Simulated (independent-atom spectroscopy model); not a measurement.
Simulated survey. Each area is atoms × Dirac-Hartree-Slater cross section × dipole angular factor (unpolarised light) × TPP-2M mean free path, with flat transmission and tabulated elemental binding energies, so there are no chemical shifts. The TPP-2M gap parameter is set to 0, which shortens the paths if the solid is an insulator. Listed are full shells bound by more than 14 eV, with kinetic energy above 150 eV and area above 1 % of the strongest (a doublet is listed only if both partners pass the cuts on binding and kinetic energy, and then whole if its stronger partner passes 1 %); Auger lines and the 2s levels of N, O and F are left out, and shallow levels are bands in real solids. Conditions: photon energy 1486.7 eV, 45° between source and analyser; density 6.823 g/cm³.

Question: Every element of the compound shows at least one peak. Which elements are present, and in what ratio?

```
binding energy (eV)  relative intensity
               14.8                 2.4
               17.0                 1.2
               17.0                 2.8
               19.8                 1.4
               30.3                 1.2
               37.8                 1.4
               89.9                20.8
               92.6                14.4
              109.0                41.7
              178.6                14.8
              192.0                 7.2
              206.5                16.2
              223.2                 7.8
              253.5                 5.6
              291.0                 6.0
              401.6                16.1
              780.5                94.8
              795.7                64.7
              883.8               100.0
              902.4                68.0
             1063.0                30.2
             1137.0                12.4
             1187.0                26.4
             1274.0                 9.8
             1293.0                 5.6
```

In this model the signal per atom, relative to the largest, is 0.948 for the peak at 780.5, 1.00 for the peak at 883.8, 0.0806 for the peak at 401.6.

Answer: BaCeN₂. Assignments: 14.8 Ba 5p3/2, 17.0 Ba 5p1/2, 17.0 Ce 5p3/2, 19.8 Ce 5p1/2, 30.3 Ba 5s, 37.8 Ce 5s, 89.9 Ba 4d5/2, 92.6 Ba 4d3/2, 109.0 Ce 4d, 178.6 Ba 4p3/2, 192.0 Ba 4p1/2, 206.5 Ce 4p3/2, 223.2 Ce 4p1/2, 253.5 Ba 4s, 291.0 Ce 4s, 401.6 N 1s, 780.5 Ba 3d5/2, 795.7 Ba 3d3/2, 883.8 Ce 3d5/2, 902.4 Ce 3d3/2, 1063.0 Ba 3p3/2, 1137.0 Ba 3p1/2, 1187.0 Ce 3p3/2, 1274.0 Ce 3p1/2, 1293.0 Ba 3s. Intensity over signal per atom gives Ba 94.8/0.948 ≈ 100, Ce 100.0/1.00 ≈ 100, N 16.1/0.0806 ≈ 200, in the ratio 1 : 1 : 2.
